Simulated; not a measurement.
Relaxed-ion elastic tensor of NaSnN in space group P6_3mc (No. 186; Sn on 2a, Na on 2b, N on 2b) in GPa (Voigt order), plane-wave PAW r²SCAN; density 4.94 g/cm³, 17.43 Å³ per atom.

```json
[
 {"": "1", "1": "166", "2": "39.6", "3": "14.6", "4": "0.0", "5": "0.0", "6": "0.0"},
 {"": "2", "1": "39.6", "2": "166", "3": "14.6", "4": "0.0", "5": "0.0", "6": "0.0"},
 {"": "3", "1": "14.6", "2": "14.6", "3": "92.9", "4": "0.0", "5": "0.0", "6": "0.0"},
 {"": "4", "1": "0.0", "2": "0.0", "3": "0.0", "4": "17.0", "5": "0.0", "6": "0.0"},
 {"": "5", "1": "0.0", "2": "0.0", "3": "0.0", "4": "0.0", "5": "17.0", "6": "0.0"},
 {"": "6", "1": "0.0", "2": "0.0", "3": "0.0", "4": "0.0", "5": "0.0", "6": "63.4"}
]
```

Question: Is the crystal mechanically stable?

Answer: Yes: the smallest eigenvalue of C is 17.0 GPa.

Question: Work out the Voigt, Reuss and Hill averages.

Answer: K_V = 62.6, K_R = 56.1, K_H = 59.4; G_V = 43.3, G_R = 29.6, G_H = 36.4 GPa.

Question: Give Young's modulus, Poisson's ratio, Pugh's ratio and the universal anisotropy index.

Answer: E = 9KG/(3K + G) = 90.7 GPa; ν = 0.25; K/G = 1.63 (brittle by the Pugh limit of 1.75); A_U = 5G_V/G_R + K_V/K_R − 6 = 2.43.

Question: Estimate the sound speeds and the Debye temperature.

Answer: v_l = √((K + 4G/3)/ρ) = 4670 m/s, v_t = √(G/ρ) = 2710 m/s, mean 3010 m/s; Θ = (h/k)(3n/4πV)^(1/3) v_m = 346 K.

Question: How much does each axis shrink under pressure?

Answer: Linear compressibilities β_i = Σ_j S_ij (j = 1 to 3): x 4.2, y 4.2, z 9.4 per TPa.

The workflow started from an entry of the Crystallography Open Database (COD, 220 K). Whether it is the stable phase at ambient conditions was not checked. The cell was relaxed with r²SCAN under the symmetry of its start; its stability against distortions is not shown here. Spin–orbit coupling is left out wherever it is not named.

Potentials: the later of the program's two PAW sets.
